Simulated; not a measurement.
## Energy against volume for Cu3Au (Cu3Au type)

Cu3Au (Cu3Au type), conventional cell a = b = c = 3.7348 Å, α = β = γ = 90.00°. The calculation uses the primitive cell of 4 atoms, to which meshes and values per cell refer.

E(V) scan at fixed shape, V₀ the volume above. Symmetry pins the atoms to their sites.

Level of theory: r2SCAN (plane waves to 500 eV, PAW, scalar-relativistic). k mesh 13×13×13 (Γ-centred), Fermi-Dirac smearing 0.05 eV. E stands for the smeared free energy. Stress and pressure are positive under compression. Cu3Au is run without spin polarisation. Cu3Au was relaxed with its symmetry unable to fall. Spin-orbit coupling is left out, though Au is heavy. The zero of ΔE is the relaxed starting cell.

```tsv
V/V₀	ΔE (meV/atom)	P (GPa)
0.840	240	44.1
0.867	156	33.4
0.893	94	24.3
0.920	50	16.6
0.947	21	10.1
0.973	5	4.7
1.000	0	0.0
1.027	4	-3.9
1.053	17	-7.3
1.080	36	-10.1
1.107	60	-12.5
1.133	89	-14.4
1.160	122	-16.1
```

Derived quantities:

The pressure at the smallest volume is 44.1 GPa, the energy cost of the largest compression is 240 meV/atom and the energy cost of the largest expansion is 122 meV/atom. The bulk modulus B₀ (third-order Birch-Murnaghan fit) comes out as 160 GPa and the pressure derivative B₀′ (fit) comes out as 5.2. The equilibrium volume of the fit comes out as 13.02 Å³/atom and the pressure for 5 % compression (fit) is 9.4 GPa.

(Under strain, the slope of the energy per volume gives the stress and its curvature an elastic modulus.)
